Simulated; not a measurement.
A starting guess for NbSi:

```xyz
2
Lattice="0.0000 2.7680 2.7680 2.7680 0.0000 2.7680 2.7680 2.7680 0.0000" Properties=species:S:1:pos:R:3 pbc="T T T"
Si     0.0000     0.0000     0.0000
Nb     2.7680     2.7680     2.7680
```

**Question.** What pressure does DFT-PBE with PAW potentials find here?

**Answer.** -20.9 GPa.

**Question.** Cell and atoms are relaxed under the start's symmetry. What changes?

**Answer.** The volume shrinks by 19.7 % and the energy changes by -329 meV/atom; space group Fm-3m. Structure at the end of this first relaxation, on a coarse k-mesh:
```xyz
2
Lattice="0.0000 2.5728 2.5728 2.5728 0.0000 2.5728 2.5728 2.5728 0.0000" Properties=species:S:1:pos:R:3 pbc="T T T"
Si     0.0000     0.0000     0.0000
Nb     2.5728     2.5728     2.5728
```

A made-up cell: these elements were put on the sites of a structure type; neither database checked (COD, Materials Project) lists it. Whether it is the stable phase at ambient conditions was not checked. Symmetry was held in the PBE relaxation; its stability against distortions is not shown here. The run is not spin-polarised.

Potentials: the later of the program's two PAW sets.
